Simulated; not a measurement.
LiCoO2:
```
LiCoO2
1.0
    1.42444     0.82240     4.67328
   -1.42444     0.82240     4.67328
    0.00000    -1.64480     4.67328
Li Co O
1 1 2
Direct
  0.00000   0.00000   0.00000
  0.50000   0.50000   0.50000
  0.23905   0.23905   0.23905
  0.76095   0.76095   0.76095
```

Relaxed with PBE. Special points in fractions of this cell's reciprocal vectors: Γ (0.000, 0.000, 0.000); T (0.500, 0.500, 0.500); H2 (0.813, 0.187, 0.500); H0 (0.500, -0.187, 0.187); L (0.500, 0.000, 0.000); S0 (0.344, -0.344, 0.000); S2 (0.656, 0.000, 0.344); F (0.500, 0.000, 0.500).

List the band energies nearest the valence-band maximum at these points for the unnamed program at the PBE level (PAW).

In eV from the valence-band maximum; about four levels below and three above (degenerate sets whole), none deeper than 8.9 eV; … stands for higher levels left out; points with the same levels are listed once.

```
k                           below        above
--  -----------------------------  -----------
Γ   -2.20 -2.20 -1.23 -1.23 -0.26  1.97 1.97 …
T   -2.27 -2.27 -1.23 -1.23 -0.16  1.99 1.99 …
H2        -3.69 -0.93 -0.35 -0.29  1.45 1.46 …
L         -3.49 -1.10 -0.63 -0.30  1.44 1.79 …
S0        -3.78 -0.93 -0.33 -0.30  1.45 1.48 …
F         -3.43 -1.31 -0.63 -0.32  1.84 1.98 …
```

Space group R-3m. The workflow started from an entry of the Crystallography Open Database (COD, 298 K). Its standing as an ambient phase is unchecked. Symmetry was held in the PBE relaxation; whether a distortion lowers the energy is not shown. The workflow began spin-polarised and lost its moments. No Hubbard U is applied.

Potentials: the later of the program's two PAW sets.
